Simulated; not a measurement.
A starting guess for SiC:

```xyz
2
Lattice="0.0000 2.0129 2.0129 2.0129 0.0000 2.0129 2.0129 2.0129 0.0000" Properties=species:S:1:pos:R:3 pbc="T T T"
C      0.0000     0.0000     0.0000
Si     2.0129     2.0129     2.0129
```

What pressure does plane-wave PAW PBEsol find here?

1.5 GPa.

Cell and atoms are relaxed under the start's symmetry. What changes?

The volume grows by 0.6 % and the energy changes by 0 meV/atom; space group Fm-3m. Structure at the end of this first relaxation, on a 10×10×10 k-mesh:
```xyz
2
Lattice="0.0000 2.0166 2.0166 2.0166 0.0000 2.0166 2.0166 2.0166 0.0000" Properties=species:S:1:pos:R:3 pbc="T T T"
C      0.0000     0.0000     0.0000
Si     2.0166     2.0166     2.0166
```

This is the rocksalt form, a known high-pressure phase of the composition, computed here at zero pressure and temperature. The PBEsol relaxation kept the symmetry of its start; whether a distortion lowers the energy is not shown. Its formation energy is positive at this level, as can happen for a high-pressure phase taken to zero pressure, where SiC's tetrahedral polytypes are lower in energy.

Potentials: the later of the program's two PAW sets.
